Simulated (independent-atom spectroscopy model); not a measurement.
# X-ray fluorescence of K₄Ti₄I₁₂O

Material: K₄Ti₄I₁₂O, density 4.028 g/cm³ (from a DFT-relaxed cell). Calculated with the Sherman equation for a thick sample under monochromatic light: primary fluorescence only, ideal detector. Only a fixed set of main lines is modelled (Kα, Kβ; from Sc Lℓ, Lη, Lα, Lβ1-4,6,15, Lγ1-3; from Gd Mα and Mβ, which are rough), and Siegbahn partners within 80 eV are merged at their weighted mean. Lines under 1 keV or 0.3 % are left out.

Conditions: 30 keV photons, incidence 45°, take-off 45° from the surface.

```csv
energy (keV),assignment,relative intensity,depth (μm)
3.313,"K Kα1,2",14.8,3.4
3.485,I Lℓ,3.4,3.9
3.590,"K Kβ1,3",2.1,4.2
3.780,I Lη,1.5,3.9
3.936,"I Lα1,2",100.0,4.3
4.221,I Lβ1,71.6,5.1
4.292,"I Lβ3,4",70.0,5.3
4.371,I Lβ6,1.1,5.6
4.507,"I Lβ2,15",19.6,6.0
4.509,"Ti Kα1,2",74.6,6.0
4.803,I Lγ1,5.7,2.9
4.932,"Ti Kβ1,3",3.7,2.3
5.065,"I Lγ2,3",6.4,2.3
```

The depth is the 1/e sampling depth of each line in this geometry.

No peak is listed for O: its lines are not excited, lie outside the range or fall under the cut.
